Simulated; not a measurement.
ScPdN₂ in space group R-3m (No. 166; Sc on 3b, Pd on 3a, N on 6c) under volume change, PBE in a plane-wave PAW code, shape and atoms relaxed at each volume.

| V (Å³/atom) | E − E(relaxed) (meV/atom) | P (GPa) |
|---|---|---|
| 12.635 | 46.6 | 12.92 |
| 13.052 | 19.6 | 7.95 |
| 13.468 | 4.6 | 3.68 |
| 13.885 | 0.0 | -0.01 |
| 14.302 | 4.3 | -3.20 |
| 14.718 | 16.2 | -5.96 |

### Question
What does a third-order Birch–Murnaghan fit give for V₀, B₀ and B′?

### Answer
V₀ = 13.88 Å³/atom, B₀ = 114 GPa, B′ = 3.9.

The start of the workflow was typed in or built on a structure type; neither database checked (COD, Materials Project) lists it. Its standing as an ambient phase is unchecked. Symmetry was held in the PBE relaxation; its stability against distortions is not shown here. No spin polarisation was allowed.

Potentials: the earlier of the program's two PAW sets.
